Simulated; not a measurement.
## In4S3: a first pass over candidate cells

These are results of DFT PBE, scalar-relativistic, plane waves, PAW, not measurements. The screen uses 420 eV, coarse Γ-centred meshes (up to 0.6 Å⁻¹ on the start cell), Gaussian smearing of 0.2 eV, tolerances of 0.08 eV/Å and 0.8 GPa and 16 steps at most, with the symmetry of each start kept. No spin polarisation. Energies are free energies per atom, good to about 0.1 eV/atom between metallic cells, end volumes are rough, and groups of ends are read at 0.1 Å.

The candidates are structure types from databases with the species swapped, cells proposed by chemical analogy and random cells on Wyckoff sites, with guessed sizes.

```
 #                    made from                    sites  V start (Å³/atom)
 1         random sites (F-43m)     In 16e; S 4b, 4d, 4a               26.9
 2          random sites (R-3m)          In 9e, 3a; S 9d               26.9
 3            Ni3O4 cell (Cmmm)      In 4h, 4i; S 4f, 2a               25.8
 4        random sites (P6/mmm)          In 4h; S 1a, 2e               24.6
 5   proposed by analogy (R-3m)      In 6c, 6c; S 6c, 3a               23.5
 6          Ge3As4 cell (P-43m)              In 4e; S 3d               26.3
 7  proposed by analogy (I-43d)            In 16c; S 12a               23.5
 8        random sites (P6/mmm)      In 1a, 3g; S 2e, 1b               24.7
 9        random sites (I4/mmm)          In 8j; S 4c, 2b               26.7
10  proposed by analogy (Pm-3m)          In 1a, 3c; S 3d               23.5
11        random sites (P6/mmm)          In 3g, 1b; S 3f               25.0
12  proposed by analogy (P-3m1)      In 2c, 2d; S 2d, 1b               23.5
13          random sites (R-3m)          In 6c, 6c; S 9d               27.2
14  proposed by analogy (P-6m2)      In 2i, 2h; S 2g, 1f               23.5
15           Nb3S4 cell (P-3m1)      In 2d, 2d; S 2c, 1b               21.5
16        random sites (I4/mmm)          In 8h; S 2b, 4d               23.8
17        random sites (P6/mmm)      In 1b, 3g; S 2d, 1a               27.6
18          random sites (R-3m)      In 9e, 3b; S 6c, 3a               27.0
19        random sites (P4/mmm)      In 2e, 2g; S 2f, 1c               29.2
20         random sites (P-43m)              In 4e; S 3c               30.0
21           random sites (R3m)  In 3a, 3a, 3a, 3a; S 9b               25.3
22         random sites (F-43m)     In 16e; S 4d, 4c, 4a               24.4
23         random sites (Pm-3m)          In 1a, 3c; S 3d               25.2
24         random sites (P-62m)          In 2c, 2e; S 3g               28.0
```

Problem. Which candidates end lowest after the short relaxation, and how do the others rank?

Solution. The lowest end has space group P-6m2 (No. 187) and 30.3 Å³/atom; only candidate 14 reaches it. The lowest start before relaxing, candidate 12, ends close behind. 5 other ends lie within 0.1 eV/atom of it, so the top isn't resolved yet.

| # | E start (eV/atom) | E end (eV/atom) | end group | V end (Å³/atom) | finished | same end as |
| --- | --- | --- | --- | --- | --- | --- |
| 14 | 0.16 | 0.00 | P-6m2 | 30.3 | yes | - |
| 12 | 0.15 | 0.01 | P-3m1 | 28.6 | yes | - |
| 5 | 0.17 | 0.05 | R-3m | 24.8 | yes | - |
| 15 | 0.29 | 0.06 | P-3m1 | 25.5 | yes | - |
| 6 | 0.17 | 0.08 | P-43m | 27.3 | yes | - |
| 20 | 0.25 | 0.08 | P-43m | 27.0 | yes | 6 |
| 3 | 0.34 | 0.10 | Cmmm | 26.4 | yes | - |
| 7 | 0.22 | 0.15 | I-43d | 25.5 | yes | - |
| 21 | 2.90 | 0.16 | R3m | 35.0 | stopped early | - |
| 16 | 0.32 | 0.18 | I4/mmm | 24.9 | yes | - |
| 13 | 0.58 | 0.21 | R-3m | 36.7 | yes | - |
| 23 | 0.26 | 0.25 | Pm-3m | 27.1 | yes | - |
| 10 | 0.30 | 0.25 | Pm-3m | 27.1 | yes | 23 |
| 2 | 0.57 | 0.25 | R-3m | 26.0 | yes | - |
| 24 | 2.29 | 0.30 | P-62m | 29.6 | yes | - |
| 4 | 0.53 | 0.45 | P6/mmm | 27.7 | yes | - |
| 18 | 0.65 | 0.51 | R-3m | 25.4 | yes | - |
| 19 | 0.76 | 0.55 | P4/mmm | 27.1 | yes | - |
| 11 | 2.79 | 0.57 | P6/mmm | 25.3 | stopped early | - |
| 8 | 2.49 | 0.62 | P6/mmm | 47.5 | yes | - |
| 17 | 3.24 | 0.69 | P6/mmm | 51.8 | yes | - |
| 9 | 6.15 | 0.70 | I4/mmm | 63.9 | yes | - |
| 22 | 2.35 | 0.98 | F-43m | 36.0 | yes | - |
| 1 | 4.57 | 1.06 | F-43m | 77.3 | yes | - |

Energies count from the lowest end; groups are read at 0.1 Å. Cells stopped early, at the step cap or the time limit, are upper bounds. Ends are matched loosely, so a merged end can be a slightly distorted copy, and ends listed apart can be strained forms of one structure.

No dispersion correction is applied, so the spacing and binding between layers, chains or molecules are poorly described (P-6m2, P-3m1 at 28.6 Å³/atom), and this can change margins and order among such cells. The runs shown took about 9.6 CPU minutes on Intel(R) Xeon(R) 6975P-C (Granite Rapids), a shared host. Some structure types and database cells were kept out of the candidates from the start, so a known form may be missing.
